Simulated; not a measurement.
Computed with DFT PBE, scalar-relativistic, plane waves, PAW. All cells share a 420 eV cutoff and Γ-centred k meshes spaced at most about 0.3 Å⁻¹ (about 0.25 or finer for metals, 2π included). No spin polarisation.

Temperature and zero-point effects are left out.

Problem. Order these relaxed structures of HfO3F by energy, lowest first, with the energy over the lowest of them.
1. Space group I-4m2 (No. 119), tetragonal, a = 4.482 Å, c = 5.233 Å. Hf has 2 O at 1.98 Å, 4 F at 2.60 Å and 4 O at 2.60 Å; around O on a site of symmetry 2mm lie 1 O at 1.27 Å, 1 Hf at 1.98 Å, 2 F at 2.34 Å and 2 O at 2.34 Å; O on a site of symmetry -4m2 has 4 O at 2.34 Å, 4 Hf at 2.60 Å and 2 F at 2.62 Å; F has 4 O at 2.34 Å, 4 Hf at 2.60 Å and 2 O at 2.62 Å.
2. Space group P4mm (No. 99), tetragonal, a = 3.470 Å, c = 6.567 Å. Hf is surrounded by 4 O at 1.99 Å; O on a site of symmetry 4mm is surrounded by 1 F at 1.47 Å; around O on a site of symmetry 2mm lie 2 Hf at 1.99 Å; F has 1 O at 1.47 Å.
3. Space group P4/mmm (No. 123), tetragonal, a = 4.221 Å, c = 4.089 Å. Hf has 6 O at 2.04–2.11 Å; O on a site of symmetry mmm has 2 F at 2.11 Å and 2 Hf at 2.11 Å; O on a site of symmetry 4/mmm has 2 Hf at 2.04 Å; F has 4 O at 2.11 Å and 4 Hf at 2.98 Å.
4. Space group I4mm (No. 107), tetragonal, a = 3.874 Å, c = 13.593 Å. Hf is surrounded by 5 O at 1.94–2.03 Å; O on a site of symmetry 2mm has 2 Hf at 2.03 Å; around O on a site of symmetry 4mm lie 1 F at 1.39 Å and 1 Hf at 1.94 Å; around F lies 1 O at 1.39 Å.
5. Space group R-3m (No. 166), trigonal, a = 5.167 Å, c = 8.639 Å. Hf has 6 O at 2.07 Å; O has 2 Hf at 2.07 Å, 4 O at 2.58 Å and 2 F at 2.58 Å; F has 6 O at 2.58 Å (long against covalent radii, as for large ions).

Solution. 4 (0 meV/atom), 3 (31 meV/atom), 2 (78 meV/atom), 5 (174 meV/atom), 1 (431 meV/atom). Cell 1 holds O–O pairs (shortest 1.27 Å, as in O₂) (bonds between like non-metal atoms; other contacts aren't counted). All come from invented guesses.

No dispersion correction is applied, so the spacing and binding between layers, chains or molecules are poorly described (I4mm, P4mm), and this can change margins and order among such cells. These runs have no spin–orbit coupling, which can matter for Hf. In I4mm, P4/mmm, P4mm, R-3m, I-4m2 an odd number of electrons in the primitive cell allows no gap without spin; a larger cell or a magnetic state could open one. A magnetic state wasn't ruled out in cells without spin, among them I4mm, P4/mmm, P4mm, R-3m, I-4m2. Cells relaxed within their symmetry can be saddle points. Some candidate types were left out of the draw beforehand, so a known form may be missing.
